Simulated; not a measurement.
With DFT-PBEsol with PAW potentials, AlNi in the orthorhombic phase (Cmcm; Al on 4c, Ni on 4c) relaxes to a = 2.650 Å, b = 9.280 Å, c = 3.966 Å. Against the elements it lies at -0.50 eV/atom, with no fitted shifts.

Electronic character: metallic (no gap). The magnetic state found is non-magnetic (starting moments vanished).

The bulk modulus is 157 GPa.

The start of the workflow was typed in or built on a structure type; neither database checked (COD, Materials Project) lists it. It is not the phase usual at ambient conditions (space group No. 221). Symmetry was held in the PBEsol relaxation; whether a distortion lowers the energy is not shown. The workflow began spin-polarised and lost its moments. Axis ratios of metals converge slowly with the k-mesh, so a and c are less sure than the volume. The references are the lowest solids computed at this level, not always the standard phases.

Potentials: the earlier of the program's two PAW sets. The files were generated under PBE; for other functionals the program regenerates the frozen cores, and for LDA and PBEsol the local potential too.
